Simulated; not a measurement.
In plane-wave PAW PBEsol, SiC in the rock salt structure (Fm-3m) relaxes to a = 4.033 Å. C has 6 nearest neighbours from 2.02 Å (octahedral). Its formation energy from the elements is 0.39 eV/atom, with no fitted shifts.

Electronic character: metallic (no gap).

An equation-of-state fit gives a bulk modulus of 257 GPa. The relaxed-ion elastic constants in GPa are C11 = 429, C12 = 173, C44 = 323. The elastic constants imply a Debye temperature near 1200 K. The highest mode at Γ lies at 420 cm^-1.

This is a known high-pressure phase of the composition, computed here at zero pressure and temperature. Symmetry was held in the PBEsol relaxation; of distortions, only those at the zone centre were tested. Its formation energy is positive at this level, so the cell may be metastable or incomplete. As this level gives no gap, shear constants depend on the k-mesh and smearing (Fermi–Dirac, 0.1 eV here). As this level gives no gap, phonon frequencies hold no LO–TO term and depend on the k-mesh and smearing (Fermi–Dirac, 0.1 eV here). On the denser mesh and wider smearing of the elastic run this cell carries a stress of 0.3 GPa. The references are the lowest solids computed at this level, not always the standard phases.

Potentials: the earlier of the program's two PAW sets. The files were generated under PBE; for other functionals the program regenerates the frozen cores, and for LDA and PBEsol the local potential too.
